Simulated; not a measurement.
The relaxed structure here is a generated cell of Si: the first start was made by placing the elements on the sites of a structure type, and the end was not matched to a known phase here, so it may be hypothetical. Known forms of Si include space group No. 227.

One stationary structure of Si. Space group Pm-3m (No. 221), AFLOW prototype A_cP1_221_a (A_h). Level of theory: r2SCAN (plane waves to 500 eV, PAW, scalar-relativistic).

```cif
data_Si
_chemical_formula_sum 'Si1'
_space_group_name_H-M_alt 'P 1'
_space_group_IT_number 1
_cell_length_a 2.52739
_cell_length_b 2.52739
_cell_length_c 2.52739
_cell_angle_alpha 90.000
_cell_angle_beta 90.000
_cell_angle_gamma 90.000
loop_
_space_group_symop_operation_xyz
  'x, y, z'
loop_
_atom_site_label
_atom_site_type_symbol
_atom_site_fract_x
_atom_site_fract_y
_atom_site_fract_z
_atom_site_occupancy
Si1 Si 0.50000 0.50000 0.50000 1
```

For Si, the volume per atom is 16.14 Å³, the band gap is zero (metallic) and the density of states at the Fermi level is about 0.51 states/eV/atom (0.05 eV Fermi–Dirac broadening, 18×18×18 k-mesh). The shortest distances comes out as Si–Si 2.53 Å and the k-mesh comes out as 18×18×18.

No spin polarisation in the result.

The run could not lose the symmetry of its start: the end is stationary, and may be a saddle point rather than a minimum.
